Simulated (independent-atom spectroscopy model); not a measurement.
Computed as the mass-weighted sum of elemental attenuation coefficients from the Elam tables. Densities come from database cells, mostly DFT-relaxed, and some compounds are hypothetical. Photon energy 356 keV.

Question: Which material comes closest to a target of 0.16 for μ/ρ (cm²/g)?
A. TbHg₃ (13.431 g/cm³)
B. Gd₃Te₂NO (7.382 g/cm³)
C. YAl₈Cu₄ (4.773 g/cm³)
D. LaAg (7.71 g/cm³)

Answer: B. The values are YAl₈Cu₄ 0.1009; LaAg 0.1410; Gd₃Te₂NO 0.1615; TbHg₃ 0.2559.
